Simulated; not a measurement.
One crystal and one scan (frozen-phonon scan) at two levels, PBE (plane waves to 420 eV, PAW, scalar-relativistic) and PBEsol (plane waves to 420 eV, PAW, scalar-relativistic), each from its own relaxed cell, both on an 18×18×18 k mesh.

The crystal is hypothetical Pd (simple cubic); a phonon pattern at M = (0.5, 0.5, 0.0) is frozen into a 2-atom cell, Q being the largest atomic displacement.

Pd is run without spin polarisation. Pd was placed on the given prototype; in this space group it isn't among the measured cells at hand, so it is a hypothetical phase, unless it forms under other conditions; the measured ambient cells at hand have space group No. 225. Pd was relaxed with its symmetry unable to fall. With partly filled bands, energies and forces of such displacements shift with the k mesh and the smearing. Both scans cover Q from -0.100 to 0.100 Å.

```
quantity                                                                                  run 1  run 2
----------------------------------------------------------------------------------------  -----  -----
Lattice constant a (Å)                                                                    2.566  2.614
Energy at Q = 0.100 Å (meV/cell)                                                            174    144
Harmonic wavenumber from the curvature (finite differences) (cm⁻¹ (negative: imaginary))    201    183
```

Question: Which run is which level?

Answer: Run 2 is PBE, run 1 is PBEsol. PBE gives the higher value for: lattice constant a. PBE gives the lower value for: energy at Q = 0.100 Å; harmonic wavenumber from the curvature. Both give the same space group of the distorted cell: Cmmm (No. 65), lowered from Pm-3m.

(A displaced cell: forces are minus the slopes of the energy, force constants its curvatures, and phonons follow from these.)
